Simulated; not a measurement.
Q: Each is relaxed and computed with DFT-PBE with PAW potentials. Which is the only metal?
A) SiGe, CsCl type
B) SiCO4, I-4 (Si on 2a, C on 2c, O on 8g)
C) SiC, wurtzite
D) Si3Ge, P-4m2 (Si on 2g, Si on 1a, Ge on 1c)

A: A, SiGe, CsCl type. SiGe: metal; Si3Ge: gap 0.39 eV (indirect); SiC: gap 2.31 eV (indirect); SiCO4: gap 6.89 eV (indirect). Constructed cells (a structure type filled with these elements, in neither database checked): SiGe, CsCl type. Typed or built starts, not in the databases checked: Si3Ge, P-4m2 (Si on 2g, Si on 1a, Ge on 1c); SiCO4, I-4 (Si on 2a, C on 2c, O on 8g). All cells were relaxed under the symmetry of their starts (and spin orders); stability against distortions was not tested throughout. Spin–orbit coupling is left out wherever it is not named.

Potentials: the earlier of the program's two PAW sets.
